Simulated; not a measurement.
Input for the program (plane-wave DFT, PAW):

```yaml
crystal:
  lattice:
    - [9.6625172058, -0.1402824518, -0.0070956264]
    - [-4.9527467699, 8.2036203818, -0.1091380669]
    - [-0.0025244706, -0.0462933323, 3.4496890598]
  atoms:
    - { symbol: In, position: [0.671392153, 0.3428865098, 0.239872332] }
    - { symbol: In, position: [0.3405579701, 0.6626963121, 0.7376445382] }
    - { symbol: Cl, position: [0.7929420567, 0.2171088066, 0.7635250536] }
    - { symbol: Cl, position: [0.4355332642, 0.2111225668, 0.7493228679] }
    - { symbol: Cl, position: [0.784918629, 0.5626537908, 0.7528609563] }
    - { symbol: Cl, position: [0.2186154771, 0.785711506, 0.2521515798] }
    - { symbol: Cl, position: [0.5426354464, 0.7798035413, 0.2543852363] }
    - { symbol: Cl, position: [0.2134060463, 0.4380169667, 0.2502374359] }
basis:
  ecutwfc: 420
kpoints:
  mp_grid: { grid: [6, 6, 8] }
hamiltonian:
  xc: pbe
scf:
  occupations: { method: gaussian, width: 0.02 }
output:
  forces: true
  stress: true
  eigenvalues: true
```

It can be run as
```bash
dft run input.yaml --threads 1 --pin off --backend cpu --events-out ev --progress --plain --runs-dir out  # memory cap (--max-ram) not shown
```

These are results of an electronic-structure code, DFT PBE, scalar-relativistic, plane waves, PAW, not measurements.

From the run's log, abridged (final results; tables in files aren't shown):

```
SCF 1 converged in 6 iterations: F = -17680.076683 eV  dr2 = 5.40e-8
SCF converged after 6 iterations
Free energy (F): -17680.076683 eV
Harris-Foulkes:  -17680.076683 eV  (|F-HF|=1.68e-8)
Internal energy: -17680.076683 eV  (E = F + TS)
E sigma→0 (E₀):  -17680.076683 eV
Fermi energy:    1.779037 eV
--- Per-component energies (eV) ---
  E_band       = -471.904524
  E_kinetic    = 1453.918939
  E_local      = -6936.032982  (includes V_loc(G=0)·N_el)
  E_nonlocal   = 911.655761
  E_hartree    = 2812.493072
  E_xc         = -1068.750774
  E_vxc        = -925.183623  (∫ρ·V_xc dr)
  E_paw        = -12274.369249  (= ΣΔE_a)
  E_vpaw       = -601.251973  (= ΣTr[D̂ρ^β])
  E_aug_tail   = 0.000598  (compensation charges beyond the density's cutoff)
  E_ewald      = -2578.992048
  E_smearing   =  0.000000  (= −TS)
--- Forces (eV/Å), atoms counted from 1 ---
  atom   1  In     0.54597713    -1.37058633     0.14538197
  atom   2  In    -2.41909656    -0.11832961     0.56011418
  atom   3  Cl    -0.68484924     0.36994428     0.03257590
  atom   4  Cl     0.07041804     0.05328871    -0.08191721
  atom   5  Cl     0.01130365     0.98554793    -0.09788207
  atom   6  Cl     0.19354167    -0.26703002    -0.07201767
  atom   7  Cl     2.31355008     1.38771253    -0.27037872
  atom   8  Cl    -0.03086737    -1.04056025    -0.21586000
--- Stress (GPa, compression-positive) ---
        1.176566       1.869667       0.001853
        1.869667       2.840490      -0.015828
        0.001853      -0.015828       2.099914
  P = ⅓ Tr σ = 2.0390 GPa (20.390 kbar)
--- Band table (eV; the first three rows and the last of 148) ---
  k-point 0: bands = ["-14.7474", "-14.3010", "-13.7758", "-13.5831", "-13.2711", "-13.1712", "-13.0640", "-13.0499", "-12.9644", "-12.9235", "-12.9047", "-12.8073", "-12.5494", "-12.5219", "-12.3388", "-12.1473", "-4.4492", "-4.2446", "-2.3736", "-2.1242", "-1.9177", "-1.8052", "-1.6514", "-1.2305", "-0.9780", "-0.7887", "-0.6128", "-0.4059", "-0.2294", "-0.2248", "-0.0215", "0.2653", "0.2957", "0.5174", "3.2010", "3.8329", "6.6522", "6.7226", "6.9223", "7.0893", "7.5731"]
  k-point 1: bands = ["-14.7038", "-14.2719", "-13.8471", "-13.6178", "-13.2771", "-13.1756", "-13.0488", "-13.0378", "-12.9879", "-12.9374", "-12.9053", "-12.7924", "-12.4267", "-12.3769", "-12.2443", "-12.0470", "-4.4235", "-4.2655", "-2.3061", "-2.1921", "-2.0289", "-1.8508", "-1.8093", "-1.6927", "-0.9217", "-0.8031", "-0.7279", "-0.6293", "-0.5670", "-0.2171", "-0.1000", "0.0072", "0.1139", "0.2908", "3.6106", "4.1076", "6.9640", "7.0752", "7.1843", "7.4379", "7.4634"]
  k-point 2: bands = ["-14.6427", "-14.2451", "-13.9213", "-13.6564", "-13.2561", "-13.1764", "-13.0343", "-13.0050", "-13.0002", "-12.9571", "-12.8601", "-12.7618", "-12.1670", "-12.0572", "-12.0443", "-11.8363", "-4.5470", "-4.3541", "-3.0378", "-2.6298", "-2.2095", "-2.0495", "-1.9021", "-1.7666", "-1.3296", "-1.0656", "-0.9609", "-0.7709", "-0.7015", "-0.5426", "-0.3702", "-0.0694", "0.0492", "0.3295", "3.7469", "4.2621", "6.8937", "7.0113", "7.2731", "7.5590", "7.9801"]
  k-point 147: bands = ["-14.6704", "-14.2898", "-13.8954", "-13.6943", "-13.0557", "-13.0324", "-12.9975", "-12.9731", "-12.9650", "-12.9282", "-12.8448", "-12.7817", "-11.8290", "-11.7886", "-11.6310", "-11.5641", "-5.3172", "-4.8380", "-3.3075", "-3.1333", "-3.0576", "-2.8249", "-2.1377", "-1.9814", "-1.5117", "-1.2683", "-0.9343", "-0.8793", "-0.3582", "-0.3237", "-0.2021", "0.0921", "0.1101", "0.3517", "3.0522", "3.5625", "6.2229", "6.3052", "7.1080", "7.4607", "7.9399"]
```

Self-consistency was reached.

The cell holds chains, and where no dispersion correction was added their binding is poorly described.

Cost: the PBE single point behind this (8 atoms in its input) took 2.1 min of wall time on one thread (processor not recorded). The program was a development build.
